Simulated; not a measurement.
**Li3Sb, first-principles data**

Li3Sb:
```
Li3Sb
1.0
    4.67884     0.00000     0.00000
   -2.33942     4.05200     0.00000
    0.00000     0.00000     8.32995
Li Sb
6 2
Direct
  0.33333   0.66667   0.91230
  0.66667   0.33333   0.08770
  0.66667   0.33333   0.41230
  0.33333   0.66667   0.58770
  0.00000   0.00000   0.25000
  0.00000   0.00000   0.75000
  0.66667   0.33333   0.75000
  0.33333   0.66667   0.25000
```

Space group P6_3/mmc (No. 194); conventional cell a = 4.6788 Å, b = 4.6788 Å, c = 8.3300 Å, α = 90.00°, β = 90.00°, γ = 120.00°.

Method: r²SCAN in a plane-wave PAW code. The cell and atoms are relaxed at this level. Other levels are named where they apply.

**Cell and energy**

- Volume per atom = 19.74 Å³
- Density = 3.00 g/cm³
- Formation energy from the elements (no fitted shifts) = -740 meV/atom

**Electronic structure**

- Band gap: 0.86 eV (indirect)
- Valence-band maximum: at Γ
- Conduction-band minimum: at K (2 equivalent valleys)
- Smallest direct gap on the standard path: 2.33 eV
- Electron effective mass: 0.24, 0.33, 0.33 mₑ (principal values)
- Electron effective mass with spin–orbit coupling: 0.24, 0.33, 0.33 mₑ (principal values)
- Weight of the conduction-edge state by species (Voronoi cells): Li 90 %, Sb 10 %
- Hole effective mass, band 1 of 2 at the edge: 1.5 along x, 1.9 along z (mₑ)
- Hole effective mass, band 2 of 2 at the edge: 0.19 along x, 1.9 along z (mₑ)
- Hole effective mass with spin–orbit coupling: 0.26, 0.26, 1.8 mₑ (principal values)
- Weight of the valence-edge state by species (Voronoi cells): Sb 63 %, Li 37 %
- HSE06 gap on the r²SCAN cell: 0.95 eV
- Gap with spin–orbit coupling: 0.66 eV

**Mechanics**

* **Bulk modulus (Birch–Murnaghan fit)**: 29.5 GPa
* **Pressure derivative B′**: 3.8

**Charges**

- Bader charges: Li +0.86 to +0.87, Sb -2.59 e

The first step of the workflow began from a Materials Project structure, measured or hypothetical; the Crystallography Open Database files this formula in space group No. 194, but the cells were not matched. Whether it is the stable phase at ambient conditions was not checked. The cell was relaxed with r²SCAN under the symmetry of its start; whether a distortion lowers the energy is not shown. The references are the lowest solids computed at this level, not always the standard phases. Scalar-relativistic: spin–orbit coupling is off unless named, which matters more the heavier the elements.

Potentials: the later of the program's two PAW sets.
